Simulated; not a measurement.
Ni$_{3}$Sn$_{4}$ (C2/m), relaxed with r²SCAN (plane waves, PAW): a = 12.179 Å, b = 4.059 Å, c = 5.203 Å, α = γ = 90.00°, β = 105.12°.

| Property | Result |
|---|---|
| ΔH_f (eV/atom) | -0.17 |
| B₀ by P(V) fit (GPa) | 111 |

### Question
The same phase is relaxed and computed with PBEsol in the same code. What are the cell and these values now?

### Answer
a = 12.113 Å, b = 4.034 Å, c = 5.188 Å, α = γ = 90.00°, β = 105.31°.

- ΔH_f (eV/atom) = -0.27
- B₀ by P(V) fit (GPa) = 114

Standing as an ambient phase not checked: Ni3Sn4, C2/m (Ni on 2a, Ni on 4i, Sn on 4i, Sn on 4i). All cells were relaxed under the symmetry of their starts (and spin orders); stability against distortions was not tested throughout. Rows with no word on spin ran without spin polarisation. Scalar-relativistic: spin–orbit coupling is off unless named, which matters more the heavier the elements.

Potentials: the later of the program's two PAW sets.

The program is a plane-wave DFT code.

Formation energies count from the lowest solids of the elements computed at the same level, not from gases.
